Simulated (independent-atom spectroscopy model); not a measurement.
## Simulated characterisation of GaAu

Density 12.927 g/cm³ (from a cell in the Crystallography Open Database); formula mass 267 g/mol; mass fractions Ga 26.1 %, Au 73.9 %.

**X-ray fluorescence.** Calculated with the Sherman equation for a thick sample under monochromatic light: primary fluorescence only, ideal detector. Only a fixed set of main lines is modelled (Kα, Kβ; from Sc Lℓ, Lη, Lα, Lβ1-4,6,15, Lγ1-3; from Gd Mα and Mβ, which are rough), and Siegbahn partners within 80 eV are merged at their weighted mean. Lines under 1 keV or 0.3 % are left out.

Conditions: 22.163 keV photons, incidence 60°, take-off 40° from the surface.

| energy (keV) | assignment | relative intensity | depth (μm) |
| --- | --- | --- | --- |
| 2.121 | Au Mα1,2 | 1.7 | 0.37 |
| 2.203 | Au Mβ | 1.1 | 0.40 |
| 8.494 | Au Lℓ | 4.3 | 2.7 |
| 9.243 | Ga Kα1,2 | 59.0 | 3.2 |
| 9.628 | Au Lα2 | 11.2 | 3.4 |
| 9.713 | Au Lα1 | 100.0 | 3.5 |
| 10.263 | Ga Kβ1,3 | 10.1 | 3.9 |
| 10.309 | Au Lη | 1.9 | 3.9 |
| 11.160 | Au Lβ6 | 1.3 | 3.3 |
| 11.205 | Au Lβ4 | 6.4 | 3.3 |
| 11.443 | Au Lβ1 | 61.1 | 3.4 |
| 11.583 | Au Lβ2,15 | 20.7 | 3.5 |
| 11.610 | Au Lβ3 | 7.9 | 3.5 |
| 13.382 | Au Lγ1 | 10.3 | 2.9 |
| 13.709 | Au Lγ2 | 1.5 | 3.1 |
| 13.807 | Au Lγ3 | 1.6 | 2.5 |

The depth is the 1/e sampling depth of each line in this geometry.

**Photoelectron survey.** Simulated without chemical shifts from Dirac-Slater cross sections, dipole angular factors and TPP-2M paths; analyser transmission is flat. The TPP-2M gap parameter is set to 0, which shortens the paths if the solid is an insulator. At this photon energy non-dipole terms are ignored and TPP-2M is extrapolated. Listed are full shells bound by more than 14 eV, with kinetic energy above 150 eV and area above 1 % of the strongest (a doublet is listed only if both partners pass the cuts on binding and kinetic energy, and then whole if its stronger partner passes 1 %); Auger lines and the 2s levels of N, O and F are left out, and shallow levels are bands in real solids.

Conditions: photon energy 2984.3 eV, 54.7° between source and analyser.

Peaks as binding energy (eV) (assignment, relative intensity): 18.7 (Ga 3d, 1.3), 57.2 (Au 5p3/2, 5.0), 74.2 (Au 5p1/2, 2.5), 83.9 (Au 4f7/2, 13.9), 87.6 (Au 4f5/2, 11.1), 100.0 (Ga 3p3/2, 5.3), 103.5 (Ga 3p1/2, 2.8), 107.2 (Au 5s, 2.3), 159.5 (Ga 3s, 4.3), 335.1 (Au 4d5/2, 38.5), 353.2 (Au 4d3/2, 27.5), 546.3 (Au 4p3/2, 25.2), 642.7 (Au 4p1/2, 11.2), 762.1 (Au 4s, 8.6), 1116.4 (Ga 2p3/2, 33.1), 1143.2 (Ga 2p1/2, 17.3), 1299.0 (Ga 2s, 18.0), 2206.0 (Au 3d5/2, 100.0), 2291.0 (Au 3d3/2, 65.6).

**Core-loss edges.** Simulated for a thin specimen: atoms × partial cross section (first Born approximation, Dirac-Hartree-Slater continuum), single scattering, no white lines or giant resonances. Listed are K, p, d and f edges from 35 to 3200 eV; where a pair is split by more than 0.35 of the window only the lower edge is given, and overlap of windows is ignored.

Conditions: 200 keV beam, collection semi-angle 20 mrad, window 100 eV.

```csv
edge (eV),assignment,relative intensity,cross section (b)
57,"Au O2,3",100.0,92600
84,"Au N6,7",30.6,28300
100,"Ga M2,3",19.3,17800
335,"Au N4,5",3.0,2790
546,Au N3,0.90,833
1116,"Ga L2,3",1.2,1070
2206,Au M5,0.18,168
2743,Au M3,0.042,39.2
```

**Photon attenuation.** Computed as the mass-weighted sum of elemental attenuation coefficients from the Elam tables.

```csv
hν (keV),μ/ρ (cm²/g),half-value layer (mm),photo (%),coherent (%),incoherent (%)
5,551.2,0.000973,98.8,1.2,0.0
8.048,167.0,0.00321,97.1,2.9,0.0
10,96.21,0.00557,95.8,4.1,0.1
15,143.3,0.00374,98.1,1.8,0.0
52.5,5.425,0.0988,89.5,8.6,1.9
58.3,4.130,0.130,87.9,9.5,2.6
122,2.394,0.224,90.8,4.8,4.4
150,1.436,0.373,87.4,5.5,7.0
200,0.7232,0.741,80.3,6.5,13.1
356,0.2244,2.39,57.1,7.3,35.6
```
